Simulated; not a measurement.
Simulated powder pattern, Cu Kα, λ = 1.54184 Å (kinematic, ideal powder, no thermal factors, no anomalous dispersion; the 30 strongest lines at most, above 1 %, up to 2θ = 90°):

```
2θ (°)  d (Å)  I/Imax (%)
------  -----  ----------
38.95   2.313          61
45.28   2.003         100
65.96   1.416          53
79.34   1.208          32
83.63   1.156          16
```

The pattern belongs to a structure relaxed with r²SCAN (plane waves, PAW).

Question: Which of these materials gives this?
(A) LiH, rock salt
(B) MgSe, rock salt
(C) LaS, rock salt
(D) Li2O, anti-fluorite

Answer: A, LiH, rock salt

Question: Give the lattice parameters.

Answer: a = 4.005 Å.

Space group Fm-3m (rock salt). The cell was relaxed with r²SCAN under the symmetry of its start.

Potentials: the later of the program's two PAW sets.
